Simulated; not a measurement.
## Computed properties of TePd

TePd (CsCl type, Pm-3m), a = 3.441 Å, b = 3.441 Å, c = 3.441 Å, α = 90.00°, β = 90.00°, γ = 90.00°.

Space group Pm-3m (No. 221), CsCl type; conventional cell a = 3.441 Å, b = 3.441 Å, c = 3.441 Å, α = 90.00°, β = 90.00°, γ = 90.00°.

Method: plane-wave PAW r²SCAN. Geometry: relaxed at this level of theory. Other levels are named where they apply.

**Cell and energy**

- Volume per atom: 20.37 Å³
- Density: 9.54 g/cm³
- Formation energy from the elements (no fitted shifts): -47 meV/atom

**Electronic structure**

* **Electronic character**: metallic (no gap)
* **Density of states at the Fermi level**: 0.38 states/eV per atom (mean over ±0.08 eV)
* **Gap with spin–orbit coupling**: none (metallic)

**Mechanics**

* **Bulk modulus (Birch–Murnaghan fit)**: 105 GPa
* **Pressure derivative B′**: 5.2
* **Elastic constants (relaxed ions, GPa)**: C11 = 117, C12 = 99.4, C44 = 24.7
* **Mechanical stability**: stable (all eigenvalues of C positive)
* **Hill bulk and shear moduli**: 105 and 16.5 GPa
* **Young's modulus**: 47.1 GPa
* **Poisson's ratio**: 0.43
* **Debye temperature from the elastic constants**: 163 K

**Charges**

- Bader charges = Pd -0.06, Te +0.06 e

The cell is a constructed one: a structure type filled with these elements; neither database checked (COD, Materials Project) lists it. COD files the formula under space group No. 194, so this cell is another polymorph or a model. Its standing as an ambient phase is unchecked. The r²SCAN relaxation kept the symmetry of its start; whether a distortion lowers the energy is not shown. No spin polarisation was allowed. As this level gives no gap, shear constants depend on the k-mesh and smearing (Fermi–Dirac, 0.1 eV here). The references are the lowest solids computed at this level, not always the standard phases. Spin–orbit coupling is left out wherever it is not named.

Potentials: the earlier of the program's two PAW sets. The files were generated under PBE; for other functionals the program regenerates the frozen cores, and for LDA and PBEsol the local potential too.
